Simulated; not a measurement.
The relaxed structure here is a generated cell of Pt: the first start was made by placing the elements on the sites of a structure type, and the end was not matched to a known phase here, so it may be hypothetical. Known forms of Pt include space group No. 225.

A relaxed structure of Pt. All values below come from r2SCAN (plane waves to 500 eV, PAW, scalar-relativistic).

```cif
data_Pt12
_chemical_formula_sum 'Pt12'
_space_group_name_H-M_alt 'P 1'
_space_group_IT_number 1
_cell_length_a 5.07037
_cell_length_b 5.07037
_cell_length_c 7.72838
_cell_angle_alpha 90.000
_cell_angle_beta 90.000
_cell_angle_gamma 90.000
loop_
_space_group_symop_operation_xyz
  'x, y, z'
loop_
_atom_site_label
_atom_site_type_symbol
_atom_site_fract_x
_atom_site_fract_y
_atom_site_fract_z
_atom_site_occupancy
Pt1 Pt 0.20947 0.20947 0.00000 1
Pt2 Pt 0.70947 0.29053 0.25000 1
Pt3 Pt 0.29053 0.70947 0.75000 1
Pt4 Pt 0.79053 0.79053 0.50000 1
Pt5 Pt 0.21294 0.32751 0.33629 1
Pt6 Pt 0.71294 0.17249 0.91371 1
Pt7 Pt 0.28706 0.82751 0.41371 1
Pt8 Pt 0.78706 0.67249 0.83629 1
Pt9 Pt 0.67249 0.78706 0.16371 1
Pt10 Pt 0.17249 0.71294 0.08629 1
Pt11 Pt 0.82751 0.28706 0.58629 1
Pt12 Pt 0.32751 0.21294 0.66371 1
```

**Question.** Find the space group and the Wyckoff positions (tolerance 0.01 Å).

**Answer.** Space group P4₃2₁2 (No. 96); a = 5.0704 Å, b = 5.0704 Å, c = 7.7284 Å, α = 90.00°, β = 90.00°, γ = 90.00°

```
atom  site  symmetry       x       y       z
----  ----  --------  ------  ------  ------
Pt      4a       ..2  0.2095  0.2095  0.0000
Pt      8b         1  0.2129  0.3275  0.3363
```

**Question.** Give the shortest distances between elements (the closest pairs, up to four, under 3.6 Å).

**Answer.** Pt–Pt 2.61 Å.

The volume per atom is 16.56 Å³. The band gap comes out as zero (metallic) and the density of states at the Fermi level comes out as about 0.98 states/eV/atom (0.05 eV Fermi–Dirac broadening, 8×8×5 k-mesh).

The run was made without spin polarisation, so magnetic states were not tried.

The run could not lose the symmetry of its start: the end is stationary, and may be a saddle point rather than a minimum.
